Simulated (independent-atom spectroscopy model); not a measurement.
Angle-resolved photoemission from 1.1 nm WS₂ on SrTiO₃

Simulated: angle-resolved photoelectron peak ratio of a uniform film on a substrate, with effective attenuation lengths from TPP-2M inelastic mean free paths (nominal band gaps) corrected for elastic scattering by the single-scattering albedo, Dirac-Hartree-Slater cross sections, magic-angle geometry in the dipole approximation. Angles are from the surface normal. Film WS₂ (7.49 g/cm³) on SrTiO₃ (5.12 g/cm³), photon energy 1486.7 eV, peaks W 4d5/2 (film) and O 1s (substrate).

Attenuation lengths: 1.79 nm for the film peak in the film, 1.44 nm for the substrate peak in the film and 1.58 nm in the substrate.

The ratio is R = R∞·[1 − exp(−d/(L_f cos θ))]/exp(−d/(L_s cos θ)), with L_f and L_s the first two lengths and R∞ = 1.347 the ratio of the bulk signals, which holds the third.

```
emission angle (°)  film/substrate ratio
                 0                  1.33
                10                  1.36
                20                  1.46
                30                  1.65
                40                  2.01
                45                  2.30
                50                  2.72
                55                  3.35
```
